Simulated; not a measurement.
The relaxed structure here is a generated cell of TiSi2: the first start was made by placing the elements on the sites of a structure type, and the end was not matched to a known phase here, so it may be hypothetical. Known forms of TiSi2 include space group No. 63, 70.

A relaxed structure of TiSi₂. Space group P2₁/c (No. 14). Calculation: r2SCAN (plane waves to 500 eV, PAW, scalar-relativistic).

```xyz
12
Lattice="4.9613 0.0000 0.0000 0.0000 7.0250 0.0000 -1.2962 0.0000 4.9409" Properties=species:S:1:pos:R:3 pbc="T T T"
Ti     1.2212     0.5546     1.0695
Ti     3.0920     4.0671     1.4010
Ti     2.4439     6.4704     3.8715
Ti     0.5731     2.9579     3.5400
Si     0.5691     3.0216     0.9254
Si     3.7441     6.5341     1.5450
Si     3.0960     4.0034     4.0155
Si    -0.0790     0.4909     3.3959
Si     0.7661     5.1845     2.1358
Si     3.5471     1.6720     0.3347
Si     2.8991     1.8405     2.8052
Si     0.1180     5.3530     4.6063
```

```yaml
volume_per_atom: 14.35 Å³
density: 4.01 g/cm³
band_gap: zero (metallic)
Density of states at the Fermi level: about 0.46 states/eV/atom (0.05 eV Fermi–Dirac broadening, 8×6×8 k-mesh)
shortest_distances: Si–Si 2.38 Å; Si–Ti 2.56 Å; Ti–Ti 3.25 Å
k-mesh: 8×6×8
```

Band energies at high-symmetry points (eV from the Fermi level; labels of this space group; no spin-orbit coupling), from −5 eV up to 1.8 eV:

```csv
point,energies
Γ,-4.82 -4.19 -4.09 -3.89 -3.47 -3.33 -3.14 -3.08 -2.27 -1.00 -0.85 -0.76 0.08 0.09 0.23 0.90 0.92 1.45 1.76
Z,-3.93 -3.93 -3.08 -3.08 -2.78 -2.78 -1.74 -1.74 -1.57 -1.57 -0.53 -0.53 0.71 0.71 1.44 1.44 1.57 1.57 1.63 1.63 1.77 1.77
D,-4.74 -4.74 -4.66 -4.66 -3.91 -3.91 -3.74 -3.74 -2.43 -2.43 -2.04 -2.04 -0.67 -0.67 -0.43 -0.43 0.24 0.24 0.77 0.77 1.24 1.24 1.26 1.26
B,-4.30 -4.30 -3.13 -3.13 -2.78 -2.78 -1.66 -1.66 -1.11 -1.11 -0.30 -0.30 -0.12 -0.12 0.58 0.58 1.20 1.20 1.43 1.43
A,-2.92 -2.92 -2.37 -2.37 -1.87 -1.87 -1.19 -1.19 -0.81 -0.81 -0.12 -0.12 0.21 0.21 0.77 0.77 0.98 0.98 1.48 1.48 1.58 1.58
E,-4.94 -4.94 -4.53 -4.53 -4.07 -4.07 -3.53 -3.53 -2.51 -2.51 -1.24 -1.24 -0.51 -0.51 -0.19 -0.19 0.48 0.48 0.64 0.64 1.18 1.18 1.34 1.34
C2,-4.29 -4.29 -2.96 -2.96 -2.64 -2.64 -1.79 -1.79 -1.49 -1.49 0.03 0.03 0.44 0.44 0.79 0.79 1.64 1.64 1.75 1.75
Y2,-4.79 -4.48 -4.32 -4.10 -3.56 -3.15 -2.36 -2.28 -2.13 -2.09 -1.59 -1.12 -0.30 -0.23 -0.07 0.41 1.06 1.31 1.42
```

No spin polarisation in the result.

The run could not lose the symmetry of its start, so the end can be a saddle point.
